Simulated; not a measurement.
A run. Input:

Input:
```yaml
crystal:
  lattice:
    - [-2.0004551619, 2.0004551619, 4.4580474146]
    - [2.0004551619, -2.0004551619, 4.4580474146]
    - [2.0004551619, 2.0004551619, -4.4580474146]
  atoms:
    - { symbol: La, position: [0.0, 0.0, 0.0] }
    - { symbol: Pd, position: [0.75, 0.25, 0.5] }
    - { symbol: Pd, position: [0.25, 0.75, 0.5] }
kpoints:
  mp_grid: { grid: [14, 14, 14] }
  band_path:
    path:
      - [[0.0, 0.0, 0.0], [0.0, 0.0, 0.5], [0.25, 0.25, 0.25], [0.0, 0.5, 0.0], [0.0, 0.0, 0.0], [0.5, 0.5, -0.5], [0.300339429, 0.699660571, -0.300339429]]  # Γ-X-P-N-Γ-M-S
      - [[-0.300339429, 0.300339429, 0.300339429], [0.0, 0.0, 0.0]]  # S_0-Γ
      - [[0.0, 0.0, 0.5], [-0.1006788581, 0.1006788581, 0.5]]  # X-R
      - [[0.5, 0.5, -0.1006788581], [0.5, 0.5, -0.5]]  # G-M
    npoints: 12
basis: { xc_grid: 2 }
hamiltonian:
  xc: pbe
  pseudopotentials: { kind: paw }
scf:
  n_extra_bands: 8
  convergence: { dr2_threshold: 0.0000000001 }
  occupations: { method: gaussian, width: 0.1 }
checkpoint: { write: metal.run }
output:
  forces: true
  stress: true
  eigenvalues: true
  cutoff_correction: 700 eV
  dos:
    e_range: [-15.0, 12.0]
    de: 0.05
    nscf_kmesh: { grid: [22, 22, 22] }
    projected: { site_lists: { cell: [La, Pd] } }
```

Output (shortened):

```
La: projections on atomic orbitals take those of the free atom [Kr 4d10] 4f0 5s2 5p6 5d1 6s2, of charge +0.00 (hamiltonian.pseudopotentials.projection_atoms) …
Pseudopotential: La, paw, valence charge 11
Pseudopotential: Pd, paw, valence charge 18
Functional definition: PBE
Crystal: 3 atoms, lattice volume = 71.361 Å³
Basis set: ecut = 420 eV, 1371 PW (Γ), exchange–correlation on 72×72×72 points (8 copies of the dense FFT grid, shifted against one another)
Bands: 32, of which v1, the nominal top of the filled ones, is band 24 counted from 1 (23 counted from 0)
Symmetry: 16 space group operations
Space group: I4/mmm (ITA 139), of the structure as read, at distance tolerance 4.1e-5 Å
k-points: 244 of 2744
SCF iter   1: F=—  HF=-20197.539535 eV  |F-HF|=—  |Δ(HF+E_count)|=         —  Δρ=2.58e-3  dr2=4.00e-3  ethr=1.77e-3  ⟨swp⟩=5.0  Hψ=28354  notcnv=0
preconditioner: auto → LDOS
SCF iter   2: F=—  HF=-20197.539835 eV  |F-HF|=—  |Δ(HF+E_count)|=   3.00e-4  Δρ=1.35e-3  dr2=1.26e-3  ethr=8.50e-6  ⟨swp⟩=2.1  Hψ=16483  notcnv=0  defer=130
SCF iter   3: F=—  HF=-20197.539814 eV  |F-HF|=—  |Δ(HF+E_count)|=   2.04e-5  Δρ=1.10e-3  dr2=1.05e-3  ethr=2.68e-6  ⟨swp⟩=2.1  Hψ=12553  notcnv=0  defer=130
SCF iter   4: F=—  HF=-20197.539672 eV  |F-HF|=—  |Δ(HF+E_count)|=   1.43e-4  Δρ=3.32e-4  dr2=9.08e-5  ethr=2.24e-6  ⟨swp⟩=2.0  Hψ=9076  notcnv=0  defer=130
SCF iter   5: F=—  HF=-20197.539662 eV  |F-HF|=—  |Δ(HF+E_count)|=   9.52e-6  Δρ=7.11e-5  dr2=5.14e-6  ethr=1.93e-7  ⟨swp⟩=2.1  Hψ=11732  notcnv=0  defer=130
SCF iter   6: F=—  HF=-20197.539665 eV  |F-HF|=—  |Δ(HF+E_count)|=   3.12e-6  Δρ=1.53e-5  dr2=1.68e-7  ethr=1.09e-8  ⟨swp⟩=2.0  Hψ=10344  notcnv=0  defer=130
SCF iter   7: F=—  HF=-20197.539665 eV  |F-HF|=—  |Δ(HF+E_count)|=   6.62e-8  Δρ=1.72e-6  dr2=2.62e-9  ethr=3.58e-10  ⟨swp⟩=2.1  Hψ=12126  notcnv=0  defer=130
SCF iter   8: F=—  HF=-20197.539665 eV  |F-HF|=—  |Δ(HF+E_count)|=   1.14e-9  Δρ=6.12e-7  dr2=2.91e-10  ethr=5.57e-12  ⟨swp⟩=2.0  Hψ=12344  notcnv=0  defer=130
SCF iter   9: F=-20197.539665 eV  HF=-20197.539665 eV  |F-HF|=3.64e-12  |Δ(HF+E_count)|=  1.82e-11  Δρ=8.20e-8  dr2=5.14e-12  ethr=1.00e-12  ⟨swp⟩=8.2  Hψ=31596  notcnv=0
SCF 1 converged in 9 iterations: F = -20197.539665 eV  dr2 = 5.14e-12
NSCF: frozen V_eff on 112 k-points
NSCF: frozen V_eff on 834 k-points
SCF converged after 9 iterations
Free energy (F): -20197.539665 eV
Harris-Foulkes:  -20197.539665 eV  (|F-HF|=3.64e-12)
Internal energy: -20197.529745 eV  (E = F + TS)
E sigma→0 (E₀):  -20197.534705 eV
Entropy (-TS):   -0.009921 eV (-3.307 meV/atom)
Estimated correction to a cutoff of 700 eV: -0.005903 eV
Fermi energy:    13.725306 eV
--- Per-component energies (eV) ---
  E_band       = -516.871702
  E_kinetic    = 1224.625934
  E_local      = -5757.786464  (includes V_loc(G=0)·N_el)
  E_nonlocal   = 529.622850
  E_hartree    = 2392.204528
  E_xc         = -477.266488
  E_vxc        = -571.412797  (∫ρ·V_xc dr)
  E_paw        = -12918.893261  (= ΣΔE_a)
  E_vpaw       = -726.330675  (= ΣTr[D̂ρ^β])
  E_aug_tail   = 0.000413  (compensation charges beyond the density's cutoff)
  E_ewald      = -5190.037256
  E_smearing   = -0.009921  (= −TS)
  E_closure    = 0.000000  (closes the sum)
  Σ components = -20197.539665   (vs F -20197.539665, Δ=0.00e0)
  [band-id]    e_kinetic+e_local+e_nonlocal+2·e_hartree+e_vxc+e_vpaw+e_augmentation_tail = -516.871684   (vs E_band -516.871702, Δ=1.75e-5)
--- Forces (eV/Å), atoms counted from 1 ---
  atom   1  La     0.00000000     0.00000000     0.00000000
  atom   2  Pd     0.00000000     0.00000000     0.00000000
  atom   3  Pd     0.00000000     0.00000000     0.00000000
  max |Σ_I F_I| component: 6.94e-18 eV/Å
--- Stress (GPa, compression-positive) ---
       -0.001018       0.000000       0.000000
        0.000000      -0.001018       0.000000
        0.000000       0.000000       0.000273
  P = ⅓ Tr σ = -0.0006 GPa (-0.006 kbar)
--- Band table (eV; the first three rows and the last of 244) ---
  k-point 0: bands = ["-70.5563", "-70.5314", "-36.4290", "-36.3983", "-36.2953", "-36.2953", "-36.1494", "-36.1494", "-18.8629", "-2.6239", "-2.5240", "-2.5240", "8.5571", "9.6216", "9.7736", "9.8568", "10.7020", "10.7020", "11.3971", "11.6347", "11.6347", …
  k-point 1: bands = ["-70.5556", "-70.5320", "-36.4282", "-36.3991", "-36.2962", "-36.2875", "-36.1576", "-36.1488", "-18.8595", "-2.6221", "-2.5486", "-2.5418", "8.6812", "9.6791", "9.8559", "9.9212", "10.6602", "10.7507", "11.3575", "11.5915", "11.6478", …
  k-point 2: bands = ["-70.5539", "-70.5337", "-36.4260", "-36.4012", "-36.2985", "-36.2656", "-36.1803", "-36.1469", "-18.8500", "-2.6169", "-2.6149", "-2.5912", "9.0096", "9.8647", "10.0935", "10.1061", "10.5444", "10.8921", "11.2574", "11.4677", "11.6615", …
  k-point 243: bands = ["-70.5563", "-70.5314", "-36.4301", "-36.3979", "-36.2954", "-36.2954", "-36.1494", "-36.1494", "-18.8505", "-2.7619", "-2.4988", "-2.4988", "9.2604", "9.5050", "9.6544", "9.9699", "9.9699", "10.2443", "11.8269", "11.8269", "11.9113", …
```

Cost: about 2.2 core-minutes (a rough figure) on shared cores.

The workflow started from an entry of the Crystallography Open Database (COD). Its standing as an ambient phase is unchecked. The cell was relaxed with PBE under the symmetry of its start; whether a distortion lowers the energy is not shown. The run is not spin-polarised. The volume moved by -17 % from the start of the relaxation. The volume fell by over 15 % from the filed cell, which may lack light atoms or belong to other conditions. Scalar-relativistic: spin–orbit coupling is off unless named, which matters more the heavier the elements.

Potentials: the later of the program's two PAW sets.

The program is a plane-wave DFT code.
